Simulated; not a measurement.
CaMg: distorted cells

These are results of an electronic-structure code, DFT PBEsol, scalar-relativistic, plane waves, PAW, not measurements.

Cutoff 420 eV; k points 15×15×4 on the computed 4-atom cell (Γ-centred); Gaussian smearing, width 0.10 eV; no spin polarisation.

Reference cell:

```xyz
4
Lattice="3.6367 0.0000 0.0000 -1.8183 3.1495 0.0000 0.0000 0.0000 11.3356" Properties=species:S:1:pos:R:3 pbc="T T T"
Ca    1.8183    1.0498    7.2890
Ca    0.0000    2.0996    4.0466
Mg    0.0000    2.0996   10.0599
Mg    1.8183    1.0498    1.2757
```

Each variant moves atoms of this cell by the vectors given, if any (Å), and then applies a symmetric strain (tensor components, Cartesian axes). The reference cell isn't relaxed at this level. Energies are per atom at zero smearing, counted from the lowest variant. Pressure is positive in compression.

1. strain (xx yy zz yz xz xy, %) 4.32 4.32 1.32 0.00 0.00 0.00; moves: Ca1 (0.000, 0.000, -0.179); Ca2 (0.000, 0.000, -0.117); Mg3 (0.000, 0.000, 0.162); Mg4 (0.000, 0.000, 0.135)
2. strain (xx yy zz yz xz xy, %) -2.96 -2.96 -5.96 0.00 0.00 0.00; moves: Ca1 (0.000, 0.000, -0.227); Ca2 (0.000, 0.000, 0.227); Mg3 (0.000, 0.000, 0.271); Mg4 (0.000, 0.000, -0.271)
3. strain (xx yy zz yz xz xy, %) -5.37 -5.37 0.63 0.00 0.00 0.00; moves: Ca1 (0.000, 0.000, -0.028); Ca2 (0.000, 0.000, 0.028); Mg3 (0.000, 0.000, -0.032); Mg4 (0.000, 0.000, 0.032)
4. strain (xx yy zz yz xz xy, %) -0.67 -0.67 2.33 0.00 0.00 0.00; moves: Ca1 (0.000, 0.000, 0.342); Ca2 (0.000, 0.000, -0.342); Mg3 (0.000, 0.000, -0.090); Mg4 (0.000, 0.000, 0.090)
5. strain (xx yy zz yz xz xy, %) 1.87 1.87 -1.13 0.00 0.00 0.00; moves: Ca1 (0.000, 0.000, -0.157); Ca2 (0.000, 0.000, 0.157); Mg3 (0.000, 0.000, -0.317); Mg4 (0.000, 0.000, 0.317)

```tsv
result	ΔE (meV/atom)	P (GPa)	largest force (eV/Å)
A	52.9	-0.09	0.59
B	25.4	-1.91	0.41
C	82.2	1.02	0.95
D	150.7	4.23	1.51
E	0.0	1.75	0.16
```

(1) Which variant gave which result?

Results:

(1) A is 5, B is 1, C is 4, D is 2, E is 3. The pressure falls as the cell grows: from the smallest volume to the largest the variants are 2, 3, 4, 5, 1.

Time and hardware: 5 timed runs behind this (PBEsol single point; inputs of 4 atoms) took 20 to 38 s of wall time each (median 21 s), on one thread (processor not recorded). Launch command: `dft run input.yaml --threads 1 --pin off --max-ram 1331MiB --backend cpu --events-out ev --progress --plain --runs-dir out`. The program was a development build.
